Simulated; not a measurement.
A plane-wave DFT run (scalar-relativistic PAW potentials unless the input names others): input and command.

```yaml
crystal:
  lattice:
    - [2.0608456335, -2.0608456335, 4.121691267]
    - [4.121691267, 2.0608456335, 2.0608456335]
    - [-2.0608456335, 2.0608456335, 4.121691267]
  atoms:
    - { symbol: Al, position: [0.0, 0.0, 0.0] }
    - { symbol: Al, position: [0.3333333333, 0.3333333333, 0.0] }
    - { symbol: Al, position: [0.6666666667, 0.6666666667, 0.0] }
    - { symbol: Mg, position: [0.5, 0.0, 0.5] }
    - { symbol: Al, position: [0.1666666667, 0.6666666667, 0.5] }
    - { symbol: Al, position: [0.8333333333, 0.3333333333, 0.5] }
basis:
  ecutwfc: 420
kpoints:
  mp_grid: { grid: [8, 8, 8], shift: [0.5, 0.5, 0.5] }
hamiltonian:
  xc: pbe
scf:
  occupations: { method: gaussian, width: 0.1 }
  n_extra_bands: 8
  eigensolver: { kind: davidson }
output:
  forces: true
  eigenvalues: true
  stress: true
relax:
  adjacent_minimum: "off"
  f_tol: 0.015
  max_steps: 60
  cell: { stress_tol: 0.15 }
```

```bash
dft run input.yaml --threads 1 --pin off --max-ram 2560MiB --backend cpu --events-out ev --progress --plain --runs-dir out
```

Abridged log:
```
Warning: crystal.symmetry: narrowed to the stabiliser of the k-point mesh — unitary ops 4 → 2; excluded 2 operations that carry a point of the 8×8×8 mesh (shift [0.5, 0.5, 0.5]) off the mesh (the run samples exactly the mesh kpoints.mp_grid names, as under crystal.symmetry.detect: false, and its converged state has the mesh's symmetry, not the crystal's; ε∞, the Born charges and the force constants of a linear response (`dielectric:` by the response, `phonons.method: dfpt`) are averaged over those of the crystal's operations that the state keeps within a tolerance, where `mesh_tensors`, `unave ...
scf.n_extra_bands = 8 over 13 filled bands (N_el = 25.0): the run solves 21 bands
Pseudopotentials: kind: paw
Pseudopotential: Al, paw, valence charge 3, recommended cutoff 420 eV (normal)
Pseudopotential: Mg, paw, valence charge 10, recommended cutoff 420 eV (normal)
Functional definition: PBE
Crystal: 6 atoms, lattice volume = 105.031 Å³
Basis set: ecut = 420 eV, 2061 PW (Γ), exchange–correlation on 72×72×72 points (8 copies of the dense FFT grid, shifted against one another)
Bands: 21, of which v1, the nominal top of the filled ones, is band 13 counted from 1 (12 counted from 0)
Symmetry: 2 space group operations
k-points: 256 of 512
Initial density: superposition of atomic densities (neutral atoms: chi_scale 0, normalization atom), corrected by the library's trained network
Initial wavefunctions: pseudopotential atomic-orbital guess
Functional: x = pbe(κ = 0.804, μ = 0.21951497), c = pbe(β = 0.06672455)
SCF iter   1: F=—  HF=-4611.226291 eV  |F-HF|=—  |Δ(HF+E_count)|=         —  Δρ=9.99e-4  dr2=1.81e-3  ethr=1.77e-3  ⟨swp⟩=11.2  Hψ=31849  notcnv=1
SCF iter   2: F=—  HF=-4611.226650 eV  |F-HF|=—  |Δ(HF+E_count)|=   3.59e-4  Δρ=6.14e-4  dr2=7.02e-4  ethr=7.22e-6  ⟨swp⟩=3.7  Hψ=11874  notcnv=0  defer=25
SCF iter   3: F=—  HF=-4611.226557 eV  |F-HF|=—  |Δ(HF+E_count)|=   9.30e-5  Δρ=1.00e-4  dr2=1.06e-5  ethr=5.46e-8  ⟨swp⟩=4.5  Hψ=23291  notcnv=0  defer=2
SCF iter   4: F=—  HF=-4611.226559 eV  |F-HF|=—  |Δ(HF+E_count)|=   1.93e-6  Δρ=3.19e-5  dr2=1.19e-6  ethr=4.24e-8  ⟨swp⟩=3.0  Hψ=9532  notcnv=0  defer=2
SCF iter   5: F=-4611.226559 eV  HF=-4611.226559 eV  |F-HF|=2.45e-8  |Δ(HF+E_count)|=   4.97e-8  Δρ=4.88e-6  dr2=3.97e-8  ethr=4.76e-9  ⟨swp⟩=2.7  Hψ=8897  notcnv=0
SCF iter   6: F=-4611.226559 eV  HF=-4611.226559 eV  |F-HF|=3.47e-9  |Δ(HF+E_count)|=   1.26e-8  Δρ=1.53e-6  dr2=4.76e-9  ethr=1.59e-10  ⟨swp⟩=4.2  Hψ=14374  notcnv=0
SCF 1 converged in 6 iterations: F = -4611.226559 eV  dr2 = 4.76e-9
  Residual-converged pass: ⟨swp⟩=2.9  Hψ=8888  notcnv=0  max |occ|·‖R‖ = 6.7e-6 eV (tolerance 6.7e-6 eV) dr2=4.77e-9  dr2_onsite=7.31e-10  max |Δocc| = 4.7e-9
relax step   1: F+E_penalty+E_count = -4611.22655870 eV  Δ(F+E_penalty+E_count) = +0.000e0 eV  max|allowed force component| = 1.218e-1 eV/Å  Δτ_max = 0.0000 Å  P = -0.393 GPa  Ω = 105.031 Å³  (6 SCF iters, dr2 threshold 1.00e-7 eV, accepted)
Crystal: 6 atoms, lattice volume = 104.117 Å³
Basis set: ecut = 420 eV, 2057 PW (Γ), exchange–correlation on 72×72×72 points (8 copies of the dense FFT grid, shifted against one another)
   ...
SCF 2 converged in 5 iterations: F = -4611.233722 eV  dr2 = 3.96e-8
  Residual-converged pass: ⟨swp⟩=3.1  Hψ=11858  notcnv=0  max |occ|·‖R‖ = 1.6e-5 eV (tolerance 1.6e-5 eV) dr2=3.11e-8  dr2_onsite=2.48e-9  max |Δocc| = 8.7e-9
relax step   2: F+E_penalty+E_count = -4611.23372247 eV  Δ(F+E_penalty+E_count) = -7.164e-3 eV  max|allowed force component| = 2.967e-2 eV/Å  Δτ_max = 0.0399 Å  P = +0.216 GPa  Ω = 104.117 Å³  energy of the carried Pulay correction = +2.729e-4 eV  (5 SCF iters, dr2 threshold 6.00e-7 eV, accepted)
Crystal: 6 atoms, lattice volume = 104.455 Å³
SCF iter   1: F=—  HF=-4611.234416 eV  |F-HF|=—  |Δ(HF+E_count)|=         —  Δρ=2.03e-4  dr2=9.59e-5  ethr=2.64e-7  ⟨swp⟩=13.8  Hψ=38444  notcnv=30
SCF iter   2: F=—  HF=-4611.234383 eV  |F-HF|=—  |Δ(HF+E_count)|=   3.36e-5  Δρ=1.31e-4  dr2=3.91e-5  ethr=2.64e-7  ⟨swp⟩=2.0  Hψ=8654  notcnv=0
SCF iter   3: F=-4611.234370 eV  HF=-4611.234370 eV  |F-HF|=9.47e-8  |Δ(HF+E_count)|=   1.25e-5  Δρ=1.17e-5  dr2=1.75e-7  ethr=5.29e-10  ⟨swp⟩=5.0  Hψ=23767  notcnv=0
SCF 3 converged in 3 iterations: F = -4611.234370 eV  dr2 = 1.75e-7
  Residual-converged pass: ⟨swp⟩=2.9  Hψ=9233  notcnv=0  max |occ|·‖R‖ = 1.4e-5 eV (tolerance 1.4e-5 eV) dr2=1.77e-7  dr2_onsite=7.39e-8  max |Δocc| = 4.7e-10
relax step   3: F+E_penalty+E_count = -4611.23437020 eV  Δ(F+E_penalty+E_count) = -6.477e-4 eV  max|allowed force component| = 3.336e-3 eV/Å  Δτ_max = 0.0052 Å  P = -0.014 GPa  Ω = 104.455 Å³  energy of the carried Pulay correction = +1.716e-4 eV  (3 SCF iters, dr2 threshold 4.36e-7 eV, accepted)
Initial wavefunctions: pseudopotential atomic-orbital guess (no wavefunctions were taken with the density)
SCF iter   1: F=—  HF=-4611.234223 eV  |F-HF|=—  |Δ(HF+E_count)|=         —  Δρ=1.35e-5  dr2=1.66e-7  ethr=7.51e-7  ⟨swp⟩=14.7  Hψ=57947  notcnv=86
SCF iter   2: F=—  HF=-4611.234212 eV  |F-HF|=—  |Δ(HF+E_count)|=   1.06e-5  Δρ=8.34e-6  dr2=7.15e-8  ethr=6.64e-10  ⟨swp⟩=4.6  Hψ=13096  notcnv=0  defer=2
SCF iter   3: F=—  HF=-4611.234213 eV  |F-HF|=—  |Δ(HF+E_count)|=   9.99e-9  Δρ=9.91e-7  dr2=1.08e-9  ethr=4.73e-12  ⟨swp⟩=4.7  Hψ=22811  notcnv=0  defer=1
SCF iter   4: F=-4611.234213 eV  HF=-4611.234213 eV  |F-HF|=9.37e-11  |Δ(HF+E_count)|=  1.22e-10  Δρ=4.27e-7  dr2=2.59e-10  ethr=4.31e-12  ⟨swp⟩=2.0  Hψ=8658  notcnv=0  defer=1
SCF 4 converged in 4 iterations: F = -4611.234213 eV  dr2 = 2.59e-10
  Residual-converged pass: ⟨swp⟩=3.1  Hψ=11834  notcnv=0  max |occ|·‖R‖ = 4.9e-7 eV (tolerance 4.9e-7 eV) dr2=2.28e-10  dr2_onsite=2.02e-11  max |Δocc| = 5.0e-12
SCF converged after 4 iterations
Free energy (F): -4611.234213 eV
Harris-Foulkes:  -4611.234213 eV  (|F-HF|=9.37e-11)
Internal energy: -4611.223063 eV  (E = F + TS)
E sigma→0 (E₀):  -4611.228638 eV
Entropy (-TS):   -0.011150 eV (-1.858 meV/atom)
Fermi energy:    7.477204 eV
--- Forces (eV/Å), atoms counted from 1 ---
  atom   1  Al     0.00000000     0.00000000     0.00000000
  atom   2  Al    -0.00343693    -0.00082411    -0.00075920
  atom   3  Al     0.00343693     0.00082411     0.00075920
  atom   4  Mg     0.00000000     0.00000000     0.00000000
  atom   5  Al    -0.00212364    -0.00186967     0.00169761
  atom   6  Al     0.00212364     0.00186967    -0.00169761
--- Stress (GPa, compression-positive) ---
       -0.036329      -0.067177       0.037633
       -0.067177       0.010343      -0.024315
        0.037633      -0.024315      -0.021042
  P = ⅓ Tr σ = -0.0157 GPa (-0.157 kbar)
--- Relaxed structure (3 steps of the walk, 3 accepted, 1 SCFs on fresh bases) ---
  F+E_penalty+E_count = -4611.23421251 eV   max|allowed force component| = 3.437e-3 eV/Å   (the final SCF, on the basis selected at the relaxed cell)
  cell:  # Å, volume = 104.4554 Å³
    - [2.08049803, -2.06162521, 4.11184399]
    - [4.12717990, 2.04467603, 2.06435549]
    - [-2.05611256, 2.05972906, 4.09870318]
  atoms:
    - { symbol: Al, position: [0.0, 0.0, 0.0] }
    - { symbol: Al, position: [0.32930872, 0.34131240, 0.00034959] }
    - { symbol: Al, position: [0.67069127, 0.65868759, -0.00034959] }
    - { symbol: Mg, position: [0.49999999, 0.0, 0.5] }
    - { symbol: Al, position: [0.16660386, 0.66760301, 0.50038818] }
    - { symbol: Al, position: [0.83339613, 0.33239698, 0.49961181] }
```

Apart from outputs, the input differs from a reference run on usual settings in scf.n_extra_bands: not typed → 8; kpoints.mp_grid.shift: not typed → [0.5, 0.5, 0.5]; scf.eigensolver.kind: not typed → "davidson". The reference, at the same start, ended its own course with a relaxed volume of 17.43 Å³/atom, pressure -0.01 GPa, largest force 0.010 eV/Å, no gap on the mesh. This run converged in 18 SCF iterations over all its steps (reference: 18) with an energy at zero smearing 1.12 meV/atom above the reference's, a relaxed volume of 17.41 Å³/atom, pressure -0.02 GPa, largest force 0.004 eV/Å, no gap on the mesh.

It took 2.1 min on 1 thread of AMD EPYC 7R43 64-Core Processor (Zen 3) (shared host), peak memory 0.65 GiB.